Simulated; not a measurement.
A comparison from first-principles data. A cold calorimeter or bolometer resolves small energies when its absorber holds little heat, and in an insulator that falls as (T/Θ)³.

The yardstick is Si. A cube of 5 mm edge at 2 K; all rows have a gap at this level.

Levels of theory: Debye temperature: LDA, elastic tensor, Hill average; volume per atom, density: LDA, relaxed cell.

Runs started from generated or typed cells of the structure named: LaScO3; Si. No claim is made that these are known or stable phases: ZrO2 (Pnma, oP12); TiO2 (Pbcn, oP12); Mg4Te3S (Pmm2, oP8). Over 15 meV/atom above the lowest phase of their formula at hand: ZrO2 (Pnma, oP12) (29 meV/atom, r²SCAN). Known as high-pressure phases, here at zero pressure: TiO2 (Pbcn, oP12). Spin–orbit coupling is left out unless named.

| crystal | Debye temperature (K) | V (Å³/atom) | density (g/cm³) |
|---|---|---|---|
| LaScO3 (Pnma) | 542 | 12.72 | 6.05 |
| Si (diamond type), reference | 631 | 19.71 | 2.37 |
| ZrO2 (Pnma, oP12) | 580 | 10.98 | 6.21 |
| TiO2 (Pbcn, oP12) | 714 | 9.87 | 4.48 |
| Mg4Te3S (Pmm2, oP8) | 210 | 29.28 | 3.63 |

Working rules: C per volume = 1944 J/(K·mol)(T/Θ)³/(0.6022 V) = 3228 (T/Θ)³/V; thermodynamic noise = √(k_B T² C_total); relative noise = noise/noise_ref.

From the table, find C, noise and relative noise for TiO2 (Pbcn, oP12).


C = 3228 × (2/714)³/9.87 = 7.188e-6 J/K per cm³; noise: 2 × √(1.3806×10⁻²³ × 7.188e-6 × 0.125)/1.602×10⁻¹⁹ = 44000 eV; relative noise: 44000/37450 = 1.17.

Put the candidates in order of relative noise, lowest first.

The same steps for every row:

| crystal | C (J/K per cm³) | noise (eV) | noise (relative) |
|---|---|---|---|
| LaScO3 (Pnma) | 1.275e-5 | 58560 | 1.56 |
| Si (diamond type), reference | 5.215e-6 | 37450 | 1.00 |
| ZrO2 (Pnma, oP12) | 1.205e-5 | 56930 | 1.52 |
| TiO2 (Pbcn, oP12) | 7.188e-6 | 44000 | 1.17 |
| Mg4Te3S (Pmm2, oP8) | 9.523e-5 | 160000 | 4.3 |

Ranking by relative noise, lowest first: Si (1.00 ± 0.092), TiO2 (Pbcn, oP12) (1.17 ± 0.11), ZrO2 (Pnma, oP12) (1.52 ± 0.14) ≈ LaScO3 (1.56 ± 0.14), Mg4Te3S (Pmm2, oP8) (4.3 ± 0.39). The ± follows from allowances picked for this note (Debye temperature 6 %, volume per atom 4 %), carried to first order and added in quadrature, each row's own inputs moving alone; ≈ joins neighbours closer than their two ± added in quadrature. On this figure 0 of 4 candidates do clearly better than the reference.

Θ comes from averaged elastic constants. Free carriers, two-level defects, nuclear spins and metal films add heat capacity that the Debye law lacks. Where several phases of a formula are at hand, those over 0.1 eV/atom above the lowest were not drawn (by r²SCAN where it compared them, else by the largest value; a layered or molecular lowest phase counts only with a dispersion term); other phases could lie lower still. Rows were sampled with a lean to familiar crystals, related or not, whatever their agreement with measurement; tables with many equal figures were not kept. Limits of the draw: gap over 1 eV but for Si, Ge and GaAs, no magnets; for moduli and speeds, an anisotropy index under 2.5, no layered crystals; no unfamiliar magnets, and cubic perovskites only if shown or known to be stable. As a rule kept out of such tables: 4f compounds, open-shell compounds run without a Hubbard term, cells found unstable in the tests at hand, cells close to a higher symmetry, and runs set to a pressure or over 12 % in volume from the crystal's fullest run.
